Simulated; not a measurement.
Zr2C (P4/nmm), relaxed with r²SCAN (plane waves, PAW): a = 3.6342 Å, b = 3.6342 Å, c = 6.9800 Å, α = 90.00°, β = 90.00°, γ = 90.00°.

- ΔH_f (eV/atom) = 0.00
- B₀ by P(V) fit (GPa) = 162

Problem. The same phase is relaxed and computed with PBEsol in the same code. What are the cell and these values now?

Solution. a = 3.6019 Å, b = 3.6019 Å, c = 6.9041 Å, α = 90.00°, β = 90.00°, γ = 90.00°.

- ΔH_f (eV/atom): -0.01
- B₀ by P(V) fit (GPa): 169

Constructed cells (a structure type filled with these elements, in neither database checked): Zr2C, P4/nmm (Zr on 2a, Zr on 2c, C on 2c). All cells were relaxed under the symmetry of their starts (and spin orders); stability against distortions was not tested throughout. Rows with no word on spin ran without spin polarisation. Spin–orbit coupling is left out wherever it is not named.

Potentials: the earlier of the program's two PAW sets. The files were generated under PBE; for other functionals the program regenerates the frozen cores, and for LDA and PBEsol the local potential too.

The program is a plane-wave DFT code.

Formation energies count from the lowest solids of the elements computed at the same level, not from gases.
